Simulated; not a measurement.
Relaxed-ion elastic tensor of AlGaAs2 in space group P-4m2 (No. 115; Ga on 1a, As on 2g, Al on 1c) in GPa (Voigt order), DFT-PBEsol with PAW potentials; density 4.50 g/cm³, 22.76 Å³ per atom.

```
 134  26.9  51.8   0.0   0.0   0.0
26.9   134  51.8   0.0   0.0   0.0
51.8  51.8   108   0.0   0.0   0.0
 0.0   0.0   0.0  52.7   0.0   0.0
 0.0   0.0   0.0   0.0  52.7   0.0
 0.0   0.0   0.0   0.0   0.0  28.4
```

Is the crystal mechanically stable?

Yes: the smallest eigenvalue of C is 28.4 GPa.

Work out the Voigt, Reuss and Hill averages.

K_V = 70.8, K_R = 70.8, K_H = 70.8; G_V = 43.1, G_R = 39.3, G_H = 41.2 GPa.

Give Young's modulus, Poisson's ratio, Pugh's ratio and the universal anisotropy index.

E = 9KG/(3K + G) = 104 GPa; ν = 0.26; K/G = 1.72 (near the Pugh limit of 1.75, no verdict); A_U = 5G_V/G_R + K_V/K_R − 6 = 0.48.

Estimate the sound speeds and the Debye temperature.

v_l = √((K + 4G/3)/ρ) = 5290 m/s, v_t = √(G/ρ) = 3030 m/s, mean 3360 m/s; Θ = (h/k)(3n/4πV)^(1/3) v_m = 353 K.

How much does each axis shrink under pressure?

Linear compressibilities β_i = Σ_j S_ij (j = 1 to 3): x 4.7, y 4.7, z 4.7 per TPa.

The start of the workflow was typed in or built on a structure type; neither database checked (COD, Materials Project) lists it. Whether it is the stable phase at ambient conditions was not checked. The PBEsol relaxation kept the symmetry of its start; its stability against distortions is not shown here.

Potentials: the earlier of the program's two PAW sets. The files were generated under PBE; for other functionals the program regenerates the frozen cores, and for LDA and PBEsol the local potential too.
